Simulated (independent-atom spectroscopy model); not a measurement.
# Er₄InIr: electron backscattering and penetration

Material: Er₄InIr, density 10.602 g/cm³ (from a DFT-relaxed cell). Monte Carlo simulation with 6000 electron tracks, free-atom Dirac elastic cross sections and the Joy-Luo stopping power; no straggling, secondaries or channelling.

Beam tilt 0° from the normal.

| beam (keV) | backscatter coefficient | mean exit energy / beam energy | depth holding 99 % of tracks (nm) | median deposition depth (nm) | radius holding 90 % of exits (nm) |
| --- | --- | --- | --- | --- | --- |
| 2 | 0.42 | 0.73 | 37 | 10 | 15 |
| 5 | 0.44 | 0.75 | 120 | 33 | 56 |
| 30 | 0.46 | 0.77 | 1700 | 520 | 910 |

Run: 0.73 s of CPU time on 1 thread of Intel(R) Xeon(R) Processor @ 2.60GHz (shared host), peak memory 0.87 GiB.
